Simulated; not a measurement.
## Two-dimensional Sc2NS2, first-principles data

Sc₂NS₂:
```
CELL_PARAMETERS angstrom
      3.33204     0.00000     0.00000
     -1.66602     2.88563     0.00000
      0.00000     0.00000    38.00000
ATOMIC_POSITIONS crystal
  S  0.33333 0.66667 0.42266
  Sc 0.66667 0.33333 0.46641
  N  0.00000 0.00000 0.50000
  Sc 0.33333 0.66667 0.53359
  S  0.66667 0.33333 0.57734
```
Free-standing layer in the xy plane with vacuum along z and no interaction between images.

Method: PBE (plane waves, PAW). Lattice and atoms are relaxed at this level; other levels are named.

**Structure**

| Quantity | Result |
|---|---|
| In-plane lattice | a = 3.332 Å |
| Distance between the outermost nuclei | 5.88 Å |

**Electronic structure**

| Item | Value |
|---|---|
| Electronic character | metallic |
| Work function | 6.86 eV |

**Phonons**

| Property | Value |
|---|---|
| Highest zone-centre frequency | 464 cm^-1 |
| Dynamical stability at Γ | no clearly imaginary mode |

Space group P-3m1 (M2XT2 MXene (fcc sites)-type). The layer was typed in or built on a layer type; whether it exists free-standing was not checked. The PBE relaxation kept the symmetry of its start. The workflow began spin-polarised and lost its moments. As this level gives no gap, phonon frequencies hold no LO–TO term and depend on the k-mesh and smearing (Fermi–Dirac, 0.1 eV here).

Potentials: the later of the program's two PAW sets.
